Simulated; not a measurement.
Data:

Mg$_{2}$TeS:
```cif
data_Mg6S3Te3
_chemical_formula_sum 'Mg6 Te3 S3'
_space_group_name_H-M_alt 'R3m :H'
_space_group_IT_number 160
_space_group_name_Hall 'R 3 -2"'
_cell_length_a 4.25636
_cell_length_b 4.25636
_cell_length_c 21.06776
_cell_angle_alpha 90.000
_cell_angle_beta 90.000
_cell_angle_gamma 120.000
loop_
_atom_site_label
_atom_site_type_symbol
_atom_site_symmetry_multiplicity
_atom_site_Wyckoff_symbol
_atom_site_fract_x
_atom_site_fract_y
_atom_site_fract_z
_atom_site_occupancy
Mg1 Mg 3 a 0.00000 0.00000 0.00946 1
Mg2 Mg 3 a 0.00000 0.00000 0.48951 1
Te1 Te 3 a 0.00000 0.00000 0.87754 1
S1 S 3 a 0.00000 0.00000 0.37352 1
```
(The calculation used a cell of 4 atoms; values per cell refer to that cell.)

This is the PBEsol-relaxed structure.

Task: All from PBEsol in a plane-wave PAW code, unless another level is named. Predict the magnitude of the largest static χ(2) component.

Result: 17 pm/V.

Task: Next, the electronic dielectric constant ε∞ (DFPT)?

Result: 5.10 (xx = yy), 5.00 (zz).

Task: What about the Born charges (a third of the trace)?

Result: Mg +1.79 to +2.03, Te -1.76, S -2.07 e.

The first step of the workflow began from a Materials Project structure, measured or hypothetical; the Crystallography Open Database copy checked does not list it. Whether it is the stable phase at ambient conditions was not checked. The cell was relaxed with PBEsol under the symmetry of its start; its stability against distortions is not shown here. Spin–orbit coupling is left out wherever it is not named.

Potentials: the later of the program's two PAW sets.
